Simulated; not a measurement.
ZnCu2SnS4:
```cif
data_Cu4S8Sn2Zn2
_chemical_formula_sum 'Cu4 Zn2 Sn2 S8'
_space_group_name_H-M_alt 'I-4'
_space_group_IT_number 82
_space_group_name_Hall 'I -4'
_cell_length_a 5.45181
_cell_length_b 5.45181
_cell_length_c 10.88137
_cell_angle_alpha 90.000
_cell_angle_beta 90.000
_cell_angle_gamma 90.000
loop_
_atom_site_label
_atom_site_type_symbol
_atom_site_symmetry_multiplicity
_atom_site_Wyckoff_symbol
_atom_site_fract_x
_atom_site_fract_y
_atom_site_fract_z
_atom_site_occupancy
Cu1 Cu 2 a 0.00000 0.00000 0.00000 1
Cu2 Cu 2 c 0.00000 0.50000 0.25000 1
Zn1 Zn 2 d 0.50000 0.00000 0.25000 1
Sn1 Sn 2 b 0.00000 0.00000 0.50000 1
S1 S 8 g 0.25471 0.25816 0.37213 1
```
(The calculation used a cell of 8 atoms; values per cell refer to that cell.)

Relaxed at zero pressure with HSE06 in a plane-wave PAW code.

Question: The volume is lowered by 9 % and shape and atoms relax at that volume. What pressure results, and how do the axes share the change?

Answer: 8.4 GPa; a -3.1 %, b -3.1 %, c -3.0 %; the energy rises by 43 meV/atom.

Question: The gap sampled on the k-mesh is 1.44 eV before. And after?

Answer: 1.67 eV.

Question: Give the new structure.

Answer: 
Space group I-4 (No. 82); a = b = 5.2801 Å, c = 10.5566 Å, α = β = γ = 90.00°

| atom | site | symmetry | x | y | z |
|---|---|---|---|---|---|
| Cu | 2a | -4.. | 0.0000 | 0.0000 | 0.0000 |
| Cu | 2c | -4.. | 0.0000 | 0.5000 | 0.2500 |
| Zn | 2d | -4.. | 0.5000 | 0.0000 | 0.2500 |
| Sn | 2b | -4.. | 0.0000 | 0.0000 | 0.5000 |
| S | 8g | 1 | 0.2574 | 0.2628 | 0.3711 |

The phase is kept; no other phase was compared at this pressure.

The HSE06 relaxation kept the symmetry of its start. No spin polarisation was allowed. Spin–orbit coupling is left out wherever it is not named.

Potentials: the later of the program's two PAW sets.
